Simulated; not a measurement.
HfB$_{2}$ (P6/mmm), relaxed and computed with several functionals (plane waves, PAW).

```tsv
functional	a (Å)	c (Å)	V (Å³/atom)	ΔH_f (eV/atom)	B₀ by P(V) fit (GPa)	K_Hill (GPa)	G_Hill (GPa)	highest Γ mode, no LO–TO term (cm⁻¹)	Θ_D (K)
PBE	3.145	3.487	9.96	-1.01	248	249	242	799	708
r²SCAN	[?]	[?]	[?]	[?]	[?]	[?]	[?]	[?]	[?]
PBEsol	3.127	3.447	9.73	-1.08	260	262	255	819	724
LDA	3.103	3.422	9.51	-1.10	273	274	265	831	735
```

### Question
What belongs in the gaps?

### Answer

- r²SCAN, a (Å): 3.136
- r²SCAN, c (Å): 3.481
- r²SCAN, V (Å³/atom): 9.88
- r²SCAN, ΔH_f (eV/atom): -1.07
- r²SCAN, B₀ by P(V) fit (GPa): 255
- r²SCAN, K_Hill (GPa): 256
- r²SCAN, G_Hill (GPa): 253
- r²SCAN, highest Γ mode, no LO–TO term (cm⁻¹): 814
- r²SCAN, Θ_D (K): 723

All cells were relaxed under the symmetry of their starts (and spin orders); stability against distortions was not tested throughout. Rows with no word on spin ran without spin polarisation. Spin–orbit coupling is left out wherever it is not named.

Potentials: the later of the program's two PAW sets.

The program is a plane-wave DFT code.

Formation energies count from the lowest solids of the elements computed at the same level, not from gases.
